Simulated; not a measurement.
## Is this Ga₂SeS₃ stable against decomposition?

Theory: DFT PBE, scalar-relativistic, plane waves, PAW. All cells share a 420 eV cutoff and Γ-centred k meshes spaced about 0.3 Å⁻¹ or finer (0.25 for metals, 2π included). No spin polarisation.

Energies over the elements count from the elements' standard structures at the same level, with no fitted energy shifts.

Temperature and zero-point effects are left out. No dispersion correction is applied, so the spacing and binding between layers, chains or molecules are poorly described (Ga2SeS3 P1). The reference forms of S and Se are held partly by dispersion forces, which this level lacks.

The competitors are the elements and 6 reference phases of this chemical system (from databases or known types: Ga2S3, Ga2Se3, Ga2SeS, Ga3Se, GaS, GaSe), relaxed at the same level; other known phases may be missing.

The candidate was reached from: a relaxed cell, shaken at random and relaxed again.

Space group P1 (No. 1). a = 3.716 Å, b = 6.259 Å, c = 14.368 Å, α = 90.43°, β = 91.01°, γ = 90.00°
```tsv
atom	site	symmetry	x	y	z
Ga	1a	1	0.9790	0.3334	0.1134
Ga	1a	1	0.4792	0.8343	0.1135
Ga	1a	1	0.9907	0.3364	0.2856
Ga	1a	1	0.4908	0.8372	0.2856
Se	1a	1	0.0252	0.9120	0.6308
Se	1a	1	0.5252	0.5596	0.6367
S	1a	1	0.0344	0.9172	0.7728
S	1a	1	0.5358	0.5850	0.7783
S	1a	1	0.4739	0.1684	0.0394
S	1a	1	0.9741	0.6685	0.0398
S	1a	1	0.4958	0.1740	0.3603
S	1a	1	0.9959	0.6739	0.3600
```

**Question.** Where does it stand against these competitors?

**Answer.** Not stable. Its formation energy is -0.391 eV/atom. The lowest competing mixture at this composition is this:

```
phase  space group   source  share of atoms  ΔE_f (eV/atom)
   Se            -  element          0.1667           0.000
Ga2S3   Cc (No. 9)      COD          0.8333          -0.671
```

The mixture lies at -0.559 eV/atom, and the candidate lies 168 meV/atom above it. The candidate matches no cell in the subsets of the Crystallography Open Database and the Materials Project at hand. It is metastable at best. Phonons aren't part of this comparison.
